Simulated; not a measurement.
Relaxed ZrO$_{2}$ (polar-ZrO2 type, space group Pca2_1):

```
ZrO2
1.0
    5.32380     0.00000     0.00000
    0.00000     5.09807     0.00000
    0.00000     0.00000     5.12809
Zr O
4 8
Direct
  0.03061   0.26578   0.24988
  0.96939   0.73422   0.74988
  0.53061   0.73422   0.24988
  0.46939   0.26578   0.74988
  0.36449   0.06507   0.10466
  0.63551   0.93493   0.60466
  0.86449   0.93493   0.10466
  0.13551   0.06507   0.60466
  0.22603   0.53462   0.00146
  0.77397   0.46538   0.50146
  0.72603   0.46538   0.00146
  0.27397   0.53462   0.50146
```

A phonon eigenvector at Γ is frozen into this cell: atom i moves by Q times the vector below, so Q is the largest atomic displacement, in Å. The cell is held.

| atom | x | y | z |
|---|---|---|---|
| Zr1 | 0.065 | 0.043 | 0.023 |
| Zr2 | 0.065 | 0.043 | -0.023 |
| Zr3 | -0.065 | 0.043 | -0.023 |
| Zr4 | -0.065 | 0.043 | 0.023 |
| O5 | 0.972 | 0.151 | -0.181 |
| O6 | 0.972 | 0.151 | 0.181 |
| O7 | -0.972 | 0.151 | 0.181 |
| O8 | -0.972 | 0.151 | -0.181 |
| O9 | 0.189 | -0.397 | 0.035 |
| O10 | 0.189 | -0.397 | -0.035 |
| O11 | -0.189 | -0.397 | -0.035 |
| O12 | -0.189 | -0.397 | 0.035 |

The numbers are results of PBE (plane waves to 420 eV, PAW, scalar-relativistic), not measurements. k mesh 5×5×5 (Γ-centred), Fermi-Dirac smearing 0.05 eV. The energy includes the smearing's −TS. ZrO2 is run without spin polarisation. ZrO2 was relaxed with its symmetry unable to fall. ΔE is measured from the undisplaced structure.

| Q (Å) | ΔE (meV/cell) |
|---|---|
| -0.180 | 1149 |
| -0.150 | withheld |
| -0.120 | 505 |
| -0.090 | 283 |
| -0.060 | 125 |
| -0.030 | 31 |
| 0.000 | 0 |
| 0.030 | 31 |
| 0.060 | 125 |
| 0.090 | 283 |
| 0.120 | 505 |
| 0.150 | withheld |
| 0.180 | 1149 |

Problem. Fit an even polynomial form (powers 2, 4) to the given rows and predict ΔE at Q = -0.150.

Solution. Least squares on the 11 given rows: ΔE = (34740)·Q² + (22230)·Q⁴, in meV/cell with Q in Å; root-mean-square residual 0.2 meV/cell. At -0.150 the fit gives 793 meV/cell; the calculation gives 793 meV/cell, the same to the digits shown. The quadratic term alone would give 782 meV/cell.

(A displaced cell: forces are minus the slopes of the energy, force constants its curvatures, and phonons follow from these.)
